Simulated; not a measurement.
In HSE06 (plane waves, PAW), AlN in the rock salt structure (Fm-3m) relaxes to a = 4.030 Å. N has 6 nearest neighbours from 2.02 Å (octahedral); Al has 6 nearest neighbours from 2.02 Å (octahedral).

The Kohn–Sham gap is 6.14 eV (indirect). The valence maximum lies at Γ and the conduction minimum at X (3 equivalent valleys).

The bulk modulus is 280 GPa. Bader charges are N -2.53, Al +2.53 e.

This is a known high-pressure phase of the composition, computed here at zero pressure and temperature. The cell was relaxed with HSE06 under the symmetry of its start; its stability against distortions is not shown here. The hybrid was solved on a coarse mesh, the path and, where they were found, the r²SCAN edge points; its band edges are the extreme levels among these.

Potentials: the later of the program's two PAW sets.
